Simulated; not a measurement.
## PaBi, relaxed from a wurtzite start to space group P6_3/mmc (read at 0.02 Å)

Level of theory: DFT, PBE, scalar-relativistic, collinear spin; plane waves to 420 eV with PAW datasets, 8×8×6 k-mesh, Gaussian smearing of 0.05 eV. The datasets are the program's generated set soft_2.

```xyz
4
Lattice="5.4389 0.0000 0.0000 -2.7195 4.7102 0.0000 0.0000 0.0000 6.3020" Properties=species:S:1:pos:R:3 pbc="T T T"
Pa    2.7195    1.5701    0.3945
Pa    0.0000    3.1402    3.5455
Bi    2.7195    1.5701    3.5455
Bi    0.0000    3.1402    0.3945
```

This is a trial structure: such lanthanide and actinide compounds mostly take the rock-salt structure.

Magnetic state: ferromagnetic, site spin moments Pa 1.25 μB.

The cell above was scaled in volume, and shape and atoms were relaxed at each volume within its symmetry. Energies are counted from the cell above.

Cell and atoms are those of this level's equilibrium.

```
V (Å³/atom)  ΔE (meV/atom)  P (GPa)  largest moment (μB)
      38.14           19.2      3.0                 1.16
      38.75            9.7      2.1                 1.19
      39.55            2.2      1.0                 1.22
      40.36            0.0      0.0                 1.25
      41.17            2.5     -0.9                 1.28
      41.98            9.1     -1.6                 1.32
      43.19              ?        ?                    ?
      44.40           48.6     -3.4                 1.43
```

(1) Fill in the withheld row.

(2) What do the points give for the equilibrium volume, the bulk modulus and its pressure derivative (third-order Birch–Murnaghan)?

Answers:

(1) ΔE (meV/atom): 25.6, P (GPa): -2.6, largest moment (μB): 1.37.

(2) V0 = 40.32 Å³/atom, B0 = 46 GPa, B0′ = 5.5.

B0·V0 = 46.5 GPa × 40.32 Å³ = 11.70 eV/atom sets the scale: near the minimum ΔE ≈ ½ B0 V0 x², with x = V/V0 − 1, and a pressure of 0.5 GPa squeezes the volume by about 1 %. At the ends of the curve: x = −5.4 % predicts 17.0 meV/atom and the run gives 19.2; x = +10.1 % predicts 59.9 meV/atom and the run gives 48.6. The lopsidedness is anharmonic: atoms resist being pushed together more than being pulled apart.

The moment grows with the volume: wider spacing narrows the bands, and exchange then polarises them more fully.

The moments change along the equation of state, so B0 holds a magnetic softening and is less sure. For elements this heavy, spin–orbit coupling would shift levels and gaps; it isn't included here. The run wasn't fully tested for a lower electronic state. Site moments are of spin, integrated over atomic spheres. The moments were started parallel, and the real magnetic order may be another. The run is a metal.

Time and hardware: 8 of the runs behind this (inputs of 4 atoms) needed 73 s to 1.8 min of wall time each (median 81 s), on 2 threads (processor not recorded). The program was a development build.
